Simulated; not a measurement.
InP:
Space group P6₃mc (No. 186); a = b = 4.153 Å, c = 13.597 Å, α = β = 90.00°, γ = 120.00°

```tsv
atom	site	symmetry	x	y	z
In	2b	3m.	0.6667	0.3333	0.0000
P	2b	3m.	0.6667	0.3333	0.1877
In	2a	3m.	0.0000	0.0000	0.2501
P	2a	3m.	0.0000	0.0000	0.4372
```

Relaxed with PBEsol.

Problem. Give the optical modes at the zone centre with their infrared activity from DFPT, the unnamed program at the PBEsol level (PAW).

Solution. Transverse frequencies, without the LO–TO term; a row sums one degenerate level.

| ω (cm⁻¹) | degeneracy | IR ((D/Å)²/amu) | activity | symmetry |
|---|---|---|---|---|
| 43 | 2 | 0.00 | IR-inactive | E2 |
| 44 | 2 | 0.00 | IR-inactive | E2 |
| 51 | 2 | 0.00 | IR-inactive | E1 |
| 114 | 1 | 0.00 | IR-inactive | B1 |
| 115 | 1 | 0.00 | IR-inactive | B1 |
| 161 | 1 | 0.00 | IR-inactive | A1 |
| 295 | 1 | 24.41 | IR | A1 |
| 297 | 2 | 0.00 | IR-inactive | E2 |
| 298 | 2 | 43.86 | IR | E1 |
| 301 | 2 | 1.23 | IR | E1 |
| 302 | 2 | 0.00 | IR-inactive | E2 |
| 326 | 1 | 0.05 | IR | A1 |
| 328 | 1 | 0.00 | IR-inactive | B1 |
| 331 | 1 | 0.00 | IR-inactive | B1 |

Space group P6_3mc. The start of the workflow was typed in or built on a structure type; the Crystallography Open Database copy checked does not list it. It is not the phase usual at ambient conditions (space group No. 216). The PBEsol relaxation kept the symmetry of its start; of distortions, only those at the zone centre were tested.

Potentials: the earlier of the program's two PAW sets. The files were generated under PBE; for other functionals the program regenerates the frozen cores, and for LDA and PBEsol the local potential too.
